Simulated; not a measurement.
# Zn₂Pb and its competing phases

Theory: DFT PBE, scalar-relativistic, plane waves, PAW. All cells share a 420 eV cutoff and Γ-centred k meshes spaced at most about 0.3 Å⁻¹ (about 0.25 or finer for metals, 2π included). No spin polarisation.

Formation energies are uncorrected and refer to the elements' standard structures at the same level.

These are static total energies at zero pressure. These runs have no spin–orbit coupling, which can matter for Pb.

The competitors are the elements and 2 reference phases of this chemical system (from databases or known types: Zn2Pb, ZnPb3), relaxed at the same level; other known phases may be missing.

The candidate was reached from: close-packed layers stacked ABCABC.

Space group P-3m1 (No. 164). a = 3.372 Å, b = 3.372 Å, c = 13.522 Å, α = 90.00°, β = 90.00°, γ = 120.00°
```json
{"atom": "Zn", "site": "2c", "symmetry": "3m.", "x": "0.0000", "y": "0.0000", "z": "0.7037"}
{"atom": "Zn", "site": "2d", "symmetry": "3m.", "x": "0.3333", "y": "0.6667", "z": "0.4303"}
{"atom": "Pb", "site": "2d", "symmetry": "3m.", "x": "0.3333", "y": "0.6667", "z": "0.8857"}
```

Question: Into what would it decompose?

Answer: Its formation energy is 0.156 eV/atom. The lowest competing mixture at this composition is this:

```csv
phase,space group,source,share of atoms,ΔE_f (eV/atom)
Zn,-,element,0.6667,-0.0039
Pb,-,element,0.3333,-0.0066
```

The lowest database cells of Zn (-0.0039) and Pb (-0.0066) lie slightly below the reference, hence the non-zero entries.

The mixture lies at -0.005 eV/atom, and the candidate lies 161 meV/atom above it. The candidate matches no cell in the subsets of the Crystallography Open Database and the Materials Project at hand. It is metastable at best. Whether it is a true minimum wasn't tested by phonons.
